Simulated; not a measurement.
MgSnO3 (cubic perovskite, Pm-3m) under volume change, plane-wave PAW PBEsol, scaled uniformly.

| V (Å³/atom) | E − E(relaxed) (meV/atom) | P (GPa) |
|---|---|---|
| 11.524 | 63.4 | 19.42 |
| 11.904 | 26.5 | 11.85 |
| 12.284 | 6.3 | 5.44 |
| 12.664 | 0.0 | 0.01 |
| 13.044 | 5.6 | -4.58 |
| 13.424 | 21.2 | -8.46 |
| 13.804 | 45.2 | -11.73 |

Problem. What does a third-order Birch–Murnaghan fit give for V₀, B₀ and B′?

Solution. V₀ = 12.67 Å³/atom, B₀ = 166 GPa, B′ = 4.6.

The cell is a constructed one: a structure type filled with these elements; neither database checked (COD, Materials Project) lists it. Its standing as an ambient phase is unchecked. The PBEsol relaxation kept the symmetry of its start. At this level the phase is dynamically unstable (imaginary phonons). Spin–orbit coupling is left out wherever it is not named.

Potentials: the earlier of the program's two PAW sets. The files were generated under PBE; for other functionals the program regenerates the frozen cores, and for LDA and PBEsol the local potential too.
